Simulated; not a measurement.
CdTe (rock salt)

```yaml
crystal:
  lattice:
    - [0.00000, 3.06261, 3.06261]
    - [3.06261, 0.00000, 3.06261]
    - [3.06261, 3.06261, 0.00000]
  atoms:
    - { symbol: Cd, position: [0.00000, 0.00000, 0.00000] }
    - { symbol: Te, position: [0.50000, 0.50000, 0.50000] }
```

The cubic crystal is stretched along [111] and shrunk across it; the ratio is the stretch along the axis over the stretch across it, 1 for the crystal above. The volume and the fractional atomic positions are held.

Computed with PBE (plane waves to 420 eV, PAW, scalar-relativistic). Energies are extrapolated to zero smearing. Meshes differ from point to point; differences under 0.01 eV/atom mean nothing. k meshes: 12×12×12, 13×13×13, 14×14×14. CdTe was relaxed with its symmetry unable to fall. Spin-orbit coupling is left out, though Te is heavy. This is one of several known forms of CdTe; the measured ambient cells at hand have space group No. 216.

Problem. Write the structure that the purely geometric deformation gives at the ratio 1/2, at the volume of the starting cell, in its own conventional setting.

Solution. 
```cif
data_CdTe
_chemical_formula_sum 'Cd1 Te1'
_space_group_name_H-M_alt 'Pm-3m'
_space_group_IT_number 221
_space_group_name_Hall '-P 4 2 3'
_cell_length_a 3.85865
_cell_length_b 3.85865
_cell_length_c 3.85865
_cell_angle_alpha 90.000
_cell_angle_beta 90.000
_cell_angle_gamma 90.000
loop_
_atom_site_label
_atom_site_type_symbol
_atom_site_symmetry_multiplicity
_atom_site_Wyckoff_symbol
_atom_site_fract_x
_atom_site_fract_y
_atom_site_fract_z
_atom_site_occupancy
Cd1 Cd 1 a 0.00000 0.00000 0.00000 1
Te1 Te 1 b 0.50000 0.50000 0.50000 1
```

Problem. Is the higher-symmetry structure at ratio 1/2 a minimum or a maximum along the path?

Solution. A maximum. Symmetry makes the energy stationary there.

Problem. How far does the structure at ratio 1/2 lie above (+) or below (−) the one at ratio 1?

Solution. 0.37 eV/atom.

(A scan under strain: stresses follow from slopes of the energy per volume, elastic moduli from its curvatures.)
